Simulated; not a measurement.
**What DFT gives for GaMo3**

```
Mo Ga
1.0
     5.01515    0.00000    0.00000
     0.00000    5.01515    0.00000
     0.00000    0.00000    5.01515
Mo Ga
6 2
Direct
  0.25000 0.00000 0.50000
  0.50000 0.75000 0.00000
  0.75000 0.00000 0.50000
  0.50000 0.25000 0.00000
  0.00000 0.50000 0.75000
  0.00000 0.50000 0.25000
  0.00000 0.00000 0.00000
  0.50000 0.50000 0.50000
```

The numbers come from plane-wave PAW DFT: r2SCAN, no spin polarisation, 500 eV, 7×7×7 Γ-centred k points, fermi-dirac occupations (width 0.1 eV). Nothing was relaxed.

Q: What is the formation energy?

A: -0.17 eV an atom against the elements' usual phases (free molecules for gases, crystals otherwise, with no correction for O₂ or N₂), so it is bound against them; other compounds may still compete. Relaxing would lower it.

Q: What do density and ELF say about some of the short contacts?

A: Mo–Mo at 2.51 Å: least valence density 0.56 e/Å³ and ELF 0.31 there. Mo–Ga at 2.80 Å: least valence density 0.26 e/Å³ and ELF 0.25 there. These are pseudo-fields; inside the PAW spheres they differ from the all-electron ones.

Q: What does the stress say?

A: The pressure is -10.1 GPa (compression positive), so with the atoms held at these fractions the cell would first shrink.

Q: Metal or insulator?

A: It is a metal, with about 3.7 states/eV a cell as the mean within 0.25 eV of the Fermi level, mostly Mo d (89 %).

Q: How is the charge shared?

A: Bader charges in e: Ga -0.29, Mo +0.10. In the mean Mo gives up most and Ga takes most, against the order of Pauling's electronegativities.

Origin: a known structure type with other elements, at an estimated volume, so it need not be a known compound.

The run behind this (8 atoms in its input) took 52 s of wall time on one thread (processor not recorded). The program was a development build.
